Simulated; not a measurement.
AlAs (zinc blende), relaxed with LDA (plane waves, PAW): a = 5.629 Å, b = 5.629 Å, c = 5.629 Å, α = 90.00°, β = 90.00°, γ = 90.00°.

| Item | Result |
|---|---|
| gap (eV) | 1.32 |
| ΔH_f (eV/atom) | -0.47 |
| B₀ by P(V) fit (GPa) | 75.4 |
| electron conductivity mass (mₑ) | 0.31 |

The same phase is relaxed and computed with PBE in the same code. What are the cell and these values now?

a = 5.728 Å, b = 5.728 Å, c = 5.728 Å, α = 90.00°, β = 90.00°, γ = 90.00°.

* **gap (eV)**: 1.50
* **ΔH_f (eV/atom)**: -0.49
* **B₀ by P(V) fit (GPa)**: 67.1
* **electron conductivity mass (mₑ)**: 0.32

All cells were relaxed under the symmetry of their starts (and spin orders); stability against distortions was not tested throughout. Spin–orbit coupling is left out wherever it is not named.

Potentials: the earlier of the program's two PAW sets. The files were generated under PBE; for other functionals the program regenerates the frozen cores, and for LDA and PBEsol the local potential too.

The program is a plane-wave DFT code.

Formation energies count from the lowest solids of the elements computed at the same level, not from gases.
